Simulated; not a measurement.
**Question.** Free-standing sheets of ZrO2, P-4m2 layer and P2Si, buckled pentagonal (penta-graphene)-type layer are relaxed with r²SCAN+D4 in a plane-wave PAW code, and their levels computed with HSE06. Aligned at the vacuum level, what band offsets and what type of junction result?

**Answer.** ZrO2: VBM -8.62, CBM -2.66 eV; P2Si: VBM -6.39, CBM -3.73 eV. Valence offset 2.23 eV (P2Si higher), conduction offset 1.07 eV (P2Si lower): type I (straddling).

Natural alignment of Kohn–Sham levels: no interface dipole, strain or quasiparticle shift.

All cells were relaxed under the symmetry of their starts (and spin orders); stability against distortions was not tested throughout. Rows with no word on spin ran without spin polarisation. Spin–orbit coupling is left out wherever it is not named. Constructed layers (a layer type filled with these elements): ZrO2, P-4m2 layer; P2Si, buckled pentagonal (penta-graphene)-type layer.

Potentials: the later of the program's two PAW sets.

Edges and masses are those of Kohn–Sham bands, whose gap is no quasiparticle gap.
